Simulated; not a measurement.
# (Ni,Zn) mixing in the structure of Ni

Level of theory: DFT PBE, scalar-relativistic, plane waves, PAW. Run with 420 eV cutoff, 12×12×12 k-mesh, Gaussian smearing of 0.10 eV, collinear spin.

The relaxed crystal:

```yaml
crystal:
  lattice:
    - [3.51852, 0.00000, 0.00000]
    - [0.00000, -3.51852, 0.00000]
    - [0.00000, 0.00000, -3.51852]
  atoms:
    - { symbol: Ni, position: [0.00000, 0.50000, 0.50000] }
    - { symbol: Ni, position: [0.50000, 0.00000, 0.50000] }
    - { symbol: Ni, position: [0.50000, 0.50000, 0.00000] }
    - { symbol: Ni, position: [0.00000, 0.00000, 0.00000] }
```

Zn takes some of the 4 Ni sites (atoms counted from 1 in the order above); cell and atoms are relaxed within the symmetry of each ordered start. In these cells symmetry holds every atom in place, which can leave the energies too high. The mixing energy is per mixed site over the two end members in this structure and cell, which needn't be the stable phases, so a gain doesn't show that the mixture is stable. These are small ordered cells, not random alloys.

Starting moments were lost in some runs.

End members: Ni at 10.89 Å³/atom and Zn at 15.15 Å³/atom.

Do Ni and Zn mix with a gain or a cost in energy here?

With a gain in all cells computed: -117.7 meV/site at x = 0.250 (sites 1), -263.6 meV/site at x = 0.500 (sites 1 3), -170.3 meV/site at x = 0.750 (sites 1 2 4).

How well does Vegard's rule hold for the volume?

The excess over the straight line is -4.14 % at x = 0.250, -7.32 % at x = 0.500, -6.75 % at x = 0.750.

Cost: 5 runs of about 14 core-minutes in all, on Arm Neoverse V2 (shared hosts).